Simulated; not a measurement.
Clean, relaxed (100) surface of InRh, space group Pm-3m (No. 221) (top face towards +c; atoms held fixed, by place in the list: 1, 2, 3):

```yaml
crystal:
  lattice:
    - [3.23703, 0.00000, 0.00000]
    - [0.00000, 3.23703, 0.00000]
    - [0.00000, 0.00000, 25.09258]
  atoms:
    - { symbol: In, position: [0.50000, 0.50000, 0.33875] }
    - { symbol: Rh, position: [0.00000, 0.00000, 0.40325] }
    - { symbol: In, position: [0.50000, 0.50000, 0.46775] }
    - { symbol: Rh, position: [0.00000, 0.00000, 0.53043] }
    - { symbol: In, position: [0.50000, 0.50000, 0.59796] }
    - { symbol: Rh, position: [0.00000, 0.00000, 0.65216] }
```

Computed with DFT PBE, scalar-relativistic, plane waves, PAW. Cutoff 420 eV; k points 9×9×1 on the computed 6-atom cell (Γ-centred); Gaussian smearing, width 0.10 eV; no spin polarisation. A dipole correction removes the field between periodic images along c.

B (atom) is put at the top (Rh) at (0.00, 0.00) site, one adsorbate per 10.5 Å², and relaxed. The adsorption energy is E(slab + adsorbate) − E(slab) − E(free adsorbate, spin-polarised where open-shell). Heights count from the highest slab atom after relaxation. Bonded neighbours lie within 1.25 times the sum of covalent radii (1.35 for H) and, on that scale, within 12 % of the closest. With the adsorbate the cell is lengthened along c to keep the vacuum.

Q: How strongly does it bind, and where does its anchoring atom end?

A: -4.40 eV; at (0.00, 0.00), 1 bonded neighbour (Rh).

Q: How high does its anchoring atom sit over the highest slab atom, and what is the shortest contact with the surface?

A: 1.81 Å; B–Rh 1.81 Å.

Q: The clean face has a work function of 4.31 eV. How does the adsorbate change it?

A: By +1.47 eV.

Each end is the local minimum or symmetric point that its start leads to.

For at least one of the starts the bottom face's work function also shifts by over 0.1 eV: the slab is too thin to screen the adsorbate, so the work functions aren't converged with thickness.

The adsorbed runs have no spin polarisation, so weakly bound open-shell ends lie too high.

Wall-clock times, where recorded: PBE cell relaxation (2 atoms), 29 s on one thread; PBE single point, 2.4 min on 4 threads; PBE relaxation (4 runs, 6 to 7 atoms), 67 s to 3.7 min each on one thread. They ran on Arm Neoverse V2 or Intel Xeon Platinum 8488C (Sapphire Rapids), where recorded. Each time covers all that its run computed. Some hosts were shared with other jobs. The program was a development build.
